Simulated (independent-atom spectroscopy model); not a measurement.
Simulated microprobe data: single-scattering Monte Carlo (8000 tracks, Dirac elastic cross sections, Joy-Luo stopping), k-ratios against notional pure-element standards, absorption on the way out, no fluorescence or Coster-Kronig feeding. H to Be give no line.

Question: At 25 keV and take-off angle 40° a compound of density 9.324 g/cm³ gives the k-ratios V Kα 0.288, Ru Lα 0.650. It holds only these elements. What is its simplest formula?

Answer: The composition follows by iterating the matrix correction: VRu, with mass fractions V 33.5 %, Ru 66.5 %. The matrix corrections, mass fraction over k-ratio, are V 1.16, Ru 1.02; the escaping fractions of the generated X-rays are V 0.78, Ru 0.71.

Run: 1.3 s of CPU time on 1 thread of Intel(R) Xeon(R) Processor @ 2.60GHz (shared host), peak memory 0.87 GiB. The time includes the standards where they had not yet been cached.
